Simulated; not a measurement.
PI2:
```
CELL_PARAMETERS angstrom
     -1.45244    -1.01249    -7.67305
     -2.16131    -7.20522     0.00000
     -5.18086     0.00000     0.00000
ATOMIC_POSITIONS crystal
  P  0.12681 0.96706 0.58603
  P  0.87319 0.03294 0.41397
  I  0.21941 0.66987 0.44678
  I  0.78059 0.33013 0.55322
  I  0.27787 0.19629 0.20281
  I  0.72213 0.80371 0.79719
```

Relaxed with PBE. Special points in fractions of this cell's reciprocal vectors: Γ (0.000, 0.000, 0.000); X (0.500, 0.000, 0.000); Y (0.000, 0.500, 0.000); Z (0.000, 0.000, 0.500); R (0.500, 0.500, 0.500); T (0.000, 0.500, 0.500); U (0.500, 0.000, 0.500); V (0.500, 0.500, 0.000).

**Question.** List the band energies nearest the valence-band maximum at these points for the unnamed program at the PBE level (PAW).

**Answer.** In eV from the valence-band maximum; about four levels below and three above (degenerate sets whole), none deeper than 8.9 eV; points with the same levels are listed once.

| k | below | above |
|---|---|---|
| Γ | -0.87 -0.77 -0.68 -0.51 | 2.11 2.33 2.60 |
| X | -0.91 -0.81 -0.71 -0.48 | 1.98 2.30 2.72 |
| Y | -1.07 -1.07 -0.89 -0.78 -0.61 | 2.15 2.44 2.54 |
| Z | -1.27 -0.68 -0.67 -0.18 | 2.17 2.71 2.72 |
| R | -1.05 -0.83 -0.62 0.00 | 2.07 2.72 2.85 |
| T | -1.33 -0.75 -0.59 -0.05 | 2.26 2.64 2.65 |
| U | -1.05 -0.73 -0.71 -0.09 | 2.14 2.43 2.62 |
| V | -1.16 -0.88 -0.84 -0.69 | 2.43 2.50 2.59 |

Space group P-1. The workflow started from an entry of the Crystallography Open Database (COD, 120 K). Its standing as an ambient phase is unchecked. The cell was relaxed with PBE under the symmetry of its start; its stability against distortions is not shown here. The volume moved by 32 % from the start of the relaxation. A crystal of weakly bound molecules computed without a dispersion correction: the cell and the soft elastic constants depend strongly on that. Scalar-relativistic: spin–orbit coupling is off unless named, which matters more the heavier the elements.

Potentials: the later of the program's two PAW sets.
